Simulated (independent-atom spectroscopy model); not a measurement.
Calculated from tabulated bound coherent scattering lengths (real part) and cross sections, with absorption scaled as 1/v; nuclear scattering only. The tabulated length and coherent cross section of Ho come from different measurements.

Problem. Work out the neutron scattering length density of Ho₁₂Co₅Bi (density 9.521 g/cm³).

Solution. With a formula mass of 2483 g/mol there are N = 0.002309 formula units per Å³; 1 fm = 10⁻⁵ Å.

```csv
element,atoms,b (fm),atoms × b
Ho,12,8.440,101.28
Co,5,2.490,12.45
Bi,1,8.532,8.53
```

The sum is 122.26 fm, so ρ = NΣb = 2.82 × 10⁻⁶ Å⁻², and total reflection ends at q = 4√(πρ) = 0.0119 Å⁻¹.
